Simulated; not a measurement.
Q: Br (molecular I2 type, space group No. 64) is relaxed with PBEsol in a plane-wave PAW code. What lattice parameters of the conventional cell result?

A: a = 7.198 Å, b = 4.020 Å, c = 8.532 Å.

Q: Give the free coordinates with the occupied sites.

A: In one choice of origin and axes:

```json
[
 {"atom": "Br", "site": "8f", "symmetry": "m..", "x": "0.0000", "y": "0.1544", "z": "0.1201"}
]
```

Q: Is it a metal or does it have a gap at this level?

A: A gap of 1.19 eV, indirect.

Space group Cmce (molecular I2 type). Symmetry was held in the PBEsol relaxation. The substance is a gas or liquid at ambient conditions; this is its low-temperature solid. A crystal of weakly bound units computed without a dispersion correction: the cell and the soft elastic constants depend strongly on that. Scalar-relativistic: spin–orbit coupling is off unless named, which matters more the heavier the elements.

Potentials: the earlier of the program's two PAW sets. The files were generated under PBE; for other functionals the program regenerates the frozen cores, and for LDA and PBEsol the local potential too.
